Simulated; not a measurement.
Fields on a plane of AlB2 (space group P6/mmm)

```
CELL_PARAMETERS angstrom
      3.00770     0.00000     0.00000
     -1.50385     2.60475     0.00000
      0.00000     0.00000     3.28931
ATOMIC_POSITIONS crystal
  Al 0.00000 0.00000 0.00000
  B  0.66667 0.33333 0.50000
  B  0.33333 0.66667 0.50000
```

The slice is a (0001) plane (indices of the conventional cell) through the point (0.333, 0.667, 0.500) (fractional), spanned by u = [110] and v = [1 -1 0] in vectors of this cell: u (3.01 Å) and v (5.21 Å, at 90° to u). It covers one period; positions are fractions (u, v).

Atoms on it: B at (0.00, 0.33); B at (0.50, 0.83); B at (0.00, 0.00); B at (0.50, 0.50).

Level of theory: PBE (plane waves to 420 eV, PAW, scalar-relativistic). k mesh 18×18×14. Inside the PAW spheres the values are not all-electron values, and peaks at nuclei hang on which shells count as valence. AlB2 was relaxed with its symmetry unable to fall. The PAW data are the program's earlier set.

```
v \ u  0.00  0.17  0.33  0.50  0.67  0.83
-----  ----  ----  ----  ----  ----  ----
0.88      x   0.3     x     x     x   0.3
0.75    7.6   6.6     x     x     x   6.6
0.62    7.7   7.3   1.5     x   1.5   7.3
0.50    3.2   3.4     x     x     x   3.4
0.38      x     x   0.3     x   0.3     x
0.25      x     x   6.6   7.6   6.6     x
0.12      x   1.5   7.3   7.7   7.3   1.5
0.00      x     x   3.4   3.2   3.4     x
```

Values: electrostatic potential energy of an electron, from the cell's mean, in eV. Points within 0.7 Å of a nucleus are blanked (x), as the pseudised field means little there. Values under -1 eV are set to -1. The zero, the cell's mean, hangs on the PAW cores.

```
|xx:#@@%#*+*#%@@#:x|
| .+%@@@#+=+#@@@%+.|
|-=#@@@%*:.:*%@@@#=|
|+*#@@@#-xxx-#@@@#*|
|+*#%%%+.xxx.+%%%#*|
|=+*##*= xxx =*##*+|
|--=+++=: x :=+++=-|
|..:-=+++===+++=-:.|
|  .:=+##%%%##+=:. |
|   :=*#@@@@@#*=:  |
|   :=*#@@@@@#*=:  |
|  .:=+#%@@@%#+=:. |
|..:-=+*******+=-:.|
|::-=++=-...-=++=-:|
|==+***= xxx =***+=|
|++*#%#+ xxx +#%#*+|
|+*#%@@#:xxx:#@@%#*|
|=+#@@@%+. .+%@@@#+|
|.:*%@@@#=-=#@@@%*:|
|xx-#@@@#*+*#@@@#-x|
|xx.+%%%#*+*#%%%+.x|
|xx =*##*+=+*##*= x|
|x :=+++=---=+++=: |
|==+++=-:...:-=+++=|
|%%##+=:.   .:=+##%|
|@@@#*=:     :=*#@@|
|@@@#*=:     :=*#@@|
|@@%#+=:.   .:=+#%@|
|****+=-:...:-=+***|
|..-=++=-:::-=++=-.|
|xx =***+===+***= x|
|xx +#%#*+++*#%#+ x|
```
Scale: ten equal steps from 0.07 (start of ' ') to 0.89 (end of '@'), in the order ' .:-=+*#%@'. Values: electron localisation function (ELF). The map has 18 points along u (one character each, u = 0 at the left) and 32 along v (v = 0 in the bottom row). Points within 0.3 Å of a nucleus are blanked (x), as the pseudised field means little there.

The density on the B–B line (1.74 Å) at its midpoint is 0.85 e/Å³ and the ELF at that point comes out as 0.9. ELF maximum in the middle third of the B–B line: 0.89, 0.9 Å from B.
